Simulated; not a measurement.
GaMo3N:
```cif
data_GaMo3N
_chemical_formula_sum 'Ga1 Mo3 N1'
_space_group_name_H-M_alt 'P 1'
_space_group_IT_number 1
_cell_length_a 4.06211
_cell_length_b 4.06211
_cell_length_c 4.06211
_cell_angle_alpha 90.000
_cell_angle_beta 90.000
_cell_angle_gamma 90.000
loop_
_space_group_symop_operation_xyz
  'x, y, z'
loop_
_atom_site_label
_atom_site_type_symbol
_atom_site_fract_x
_atom_site_fract_y
_atom_site_fract_z
_atom_site_occupancy
Ga1 Ga 0.00000 0.00000 0.00000 1
Mo1 Mo 0.00000 0.50000 0.50000 1
Mo2 Mo 0.50000 0.00000 0.50000 1
Mo3 Mo 0.50000 0.50000 0.00000 1
N1 N 0.50000 0.50000 0.50000 1
```

Relaxed with PBEsol.

**Question.** Which orbitals make up the states near the Fermi level in PBEsol in a plane-wave PAW code?

**Answer.** Within 0.5 eV of the Fermi level: Mo 4d 87 %, Ga 4p 5 %. Projections are on Löwdin-orthogonalised atomic valence shells; empty p or d shells of many metals are not among them.

**Question.** Tabulate the density of states.

**Answer.** States/eV per cell of 5 atoms, in 0.25 eV bins, energy from the Fermi level.

```csv
E (eV),total,Mo 4d,N 2p,Ga 4p
-7.85,2.91,0.66,1.02,0.08
-7.60,1.28,0.50,0.50,0.02
-7.35,2.33,0.92,0.63,0.04
-7.10,4.38,1.62,1.04,0.06
-6.85,2.18,0.76,0.84,0.02
-6.60,1.56,0.53,0.84,0.01
-6.35,1.61,0.55,0.90,0.01
-6.10,1.98,0.70,1.12,0.02
-5.85,1.87,0.65,1.07,0.02
-5.60,1.67,0.56,0.97,0.02
-5.35,1.35,0.44,0.80,0.02
-5.10,0.97,0.34,0.44,0.09
-4.85,0.87,0.35,0.23,0.16
-4.60,0.99,0.44,0.12,0.25
-4.35,1.90,0.97,0.07,0.54
-4.10,2.25,1.26,0.07,0.61
-3.85,3.76,2.39,0.13,0.89
-3.60,6.32,4.48,0.27,1.19
-3.35,5.77,4.33,0.17,1.03
-3.10,3.34,2.49,0.05,0.64
-2.85,2.66,2.01,0.05,0.48
-2.60,2.33,1.84,0.05,0.35
-2.35,2.27,1.89,0.04,0.25
-2.10,2.62,2.33,0.04,0.17
-1.85,3.17,2.96,0.03,0.11
-1.60,2.12,1.99,0.02,0.07
-1.35,3.56,3.20,0.15,0.09
-1.10,7.23,6.12,0.38,0.38
-0.85,4.50,3.71,0.14,0.36
-0.60,2.64,2.19,0.06,0.22
-0.35,3.00,2.51,0.09,0.26
-0.10,3.09,2.64,0.09,0.19
0.15,2.58,2.25,0.05,0.10
0.40,2.79,2.55,0.03,0.06
0.65,4.30,3.99,0.04,0.07
0.90,4.82,4.49,0.04,0.07
1.15,6.65,5.95,0.04,0.15
1.40,1.91,1.71,0.09,0.04
1.65,2.13,1.72,0.19,0.11
1.90,3.31,2.28,0.27,0.26
2.15,2.98,2.00,0.31,0.23
2.40,2.84,2.09,0.26,0.14
2.65,2.88,2.24,0.18,0.14
2.90,2.90,2.30,0.17,0.16
3.15,3.73,2.84,0.24,0.23
3.40,7.62,4.93,0.53,0.73
3.65,4.09,2.74,0.32,0.65
3.90,1.55,0.86,0.17,0.37
4.15,0.93,0.40,0.07,0.32
4.40,1.90,0.73,0.16,0.70
```

Space group Pm-3m (anti-perovskite). The start of the workflow was typed in or built on a structure type; neither database checked (COD, Materials Project) lists it. Its standing as an ambient phase is unchecked. The cell was relaxed with PBEsol under the symmetry of its start; phonons show weakly imaginary modes. The workflow began spin-polarised and lost its moments. Scalar-relativistic: spin–orbit coupling is off unless named, which matters more the heavier the elements.

Potentials: the earlier of the program's two PAW sets. The files were generated under PBE; for other functionals the program regenerates the frozen cores, and for LDA and PBEsol the local potential too.
